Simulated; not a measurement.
Field gradients at the nuclei in Si₂Mo at a changed volume

The cell is an entry of the Crystallography Open Database (COD), relaxed with PBE at fixed cell and then changed (volume scaled by 1.04, ions relaxed).

```
Si Mo
1.0
    -1.62106    1.62106    3.98222
     1.62106   -1.62106    3.98222
     1.62106    1.62106   -3.98222
Si Mo
2 1
Direct
  0.33551 0.33551 0.00000
  0.66449 0.66449 0.00000
  0.00000 0.00000 0.00000
```

Atom numbers follow the list; atoms alike are taken as one site, whose name carries the number of the first.

The numbers come from a DFT calculation (PBE, plane waves and PAW, scalar-relativistic, 420 eV cutoff, Γ-centred 20×20×20 k-points, Fermi–Dirac smearing 0.05 eV).

V_zz is the principal component of the electric field gradient with the largest magnitude, η = (V_xx − V_yy)/V_zz and C_Q = eQV_zz/h.

⁹⁷Mo: I = 5/2, Q = 255.0 mb. Q values from Pyykkö, Mol. Phys. 116, 1328 (2018).

Problem. Give the quadrupolar parameters of the distinct sites.

Solution. 

```csv
site,atoms (order as listed),first shell,V_zz (10²¹ V/m²),η,C_Q (MHz)
Si,"1, 2","5 Si at 2.62–2.67 Å, 5 Mo at 2.64–2.67 Å",-0.95,0.00,–
Mo,3,10 Si at 2.64–2.67 Å,-5.38,0.00,-33.2
```

An axis of threefold or higher order runs through Si and Mo, so V_zz lies along it and η is zero.

Si has no stable isotope with a ground-state quadrupole moment in the table, so no C_Q is given.

The run finds no gap above 0.1 eV (a metal, or nearly one), so the gradients can move by 10 % or more with the k-mesh. Without spin–orbit coupling (the program notes it for Mo) the gradients can shift by some per cent, and by up to a factor of two, as the program warns. At this changed cell the PBE pressure is -5 GPa.

Timing: the run behind this (3 atoms in its input) took 51 s of wall time on one thread of Arm Neoverse V1, with a peak memory of 0.69 GiB. Command: `dft run input.yaml --threads 1 --pin off --max-ram 3072MiB --backend cpu --events-out ev --progress --plain --runs-dir out`. The host was shared, so the time is rough. The program was a development build.
